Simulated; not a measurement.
Question: Each is relaxed and computed with r²SCAN (plane waves, PAW). Which is the only one with a gap?
(A) NdSb, rock salt
(B) Mg2SiNi3, R-3m (Mg on 6c, Si on 3b, Ni on 9e)
(C) NdC2, MoSi2 or CaC2 type
(D) CsNdTe2, R-3m (Cs on 3b, Nd on 3a, Te on 6c)

Answer: D, CsNdTe2, R-3m (Cs on 3b, Nd on 3a, Te on 6c). CsNdTe2: gap 0.90 eV (indirect); Mg2SiNi3: metal; NdSb: metal; NdC2: metal. The 4f shell is in the valence, and the state reached may lie above the lowest one. Spin orders computed, not proven ground states: CsNdTe2, R-3m (Cs on 3b, Nd on 3a, Te on 6c) ferromagnetic; NdSb, rock salt ferromagnetic; NdC2, MoSi2 or CaC2 type ferromagnetic. Standing as an ambient phase not checked: CsNdTe2, R-3m (Cs on 3b, Nd on 3a, Te on 6c); Mg2SiNi3, R-3m (Mg on 6c, Si on 3b, Ni on 9e); NdSb, rock salt; NdC2, MoSi2 or CaC2 type. All cells were relaxed under the symmetry of their starts (and spin orders); stability against distortions was not tested throughout. Rows with no word on spin ran without spin polarisation. No Hubbard U is applied. Scalar-relativistic: spin–orbit coupling is off unless named, which matters more the heavier the elements.

Potentials: the later of the program's two PAW sets.
